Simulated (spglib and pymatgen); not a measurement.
## FeS in P4/nmm

Space group P4/nmm, origin choice 1 (No. 129); a = b = 3.5924 Å, c = 5.2683 Å, α = β = γ = 90.00°

```
atom  site  symmetry       x       y       z
----  ----  --------  ------  ------  ------
Fe      2a      -4m2  0.0000  0.0000  0.0000
S       2c       4mm  0.5000  0.0000  0.2321
```

Question: List all atoms of the conventional cell.

Answer: 4 atoms, in fractional coordinates:

| atom | x | y | z |
|---|---|---|---|
| Fe | 0.0000 | 0.0000 | 0.0000 |
| Fe | 0.5000 | 0.5000 | 0.0000 |
| S | 0.0000 | 0.5000 | 0.7679 |
| S | 0.5000 | 0.0000 | 0.2321 |

Structure: Materials Project mp-505531, relaxed with DFT. By spglib and pymatgen, symprec 0.01 Å.
